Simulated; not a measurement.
The elements of this relaxed trial crystal are hidden behind letters.

```
lattice vectors (Å)
   2.6521    1.5312    8.4845
  -2.6521    1.5312    8.4845
   0.0000   -3.0624    8.4845
fractional positions
X 0.0000 0.0000 0.0000
Z 0.5000 0.5000 0.5000
```

These are results of DFT PBE, scalar-relativistic, plane waves, PAW, not measurements. The final run on the 2-atom cell used 420 eV, a Γ-centred 12×12×12 mesh, 0.10 eV smearing and no spin polarisation.

| Property | Result |
| --- | --- |
| Space group | R-3m (No. 166) |
| Conventional cell | a = 5.304 Å, c = 25.453 Å |
| Volume per atom | 103.37 Å³ |
| Density | 1.75 g/cm³ |
| Energy over the elements | 0.00 eV/atom |
| Gap on the 12×12×12 mesh of the 2-atom cell | 0 eV (a metal) |

Energies are uncorrected and count from the elements' standard states at the same level.

**Question.** X is an s-block element of period 6 and Z is an s-block element of period 5. Which elements are they?

**Answer.** X = Cs, Z = Rb, so the formula is CsRb, here in the CuPt (L1_1) type. Density times volume gives a mean mass of 1.75 × 103.37/1.6605 = 108.9 u per atom, and this set has 109.2 u. Among the elements that the hints allow, only these give it. Cs has 6 Rb at 5.23 Å and 6 Cs at 5.30 Å; Rb is surrounded by 6 Cs at 5.23 Å and 6 Rb at 5.30 Å.

Symmetry constrained the relaxation, so the result can be a saddle point.

Wall-clock times with 2 atoms in the input, where recorded: PBE single point, 3.7 s; PBE cell relaxation (2 runs), 36 s to 2.2 min each. They ran on one thread of Intel Xeon at 2.7 GHz. Launch command: `dft run input.yaml --threads 1 --pin off --max-ram 2560MiB --backend cpu --events-out ev --progress --plain --runs-dir out`. Each time covers all that its run computed. The hosts were shared, so the times are rough. The program was a development build.
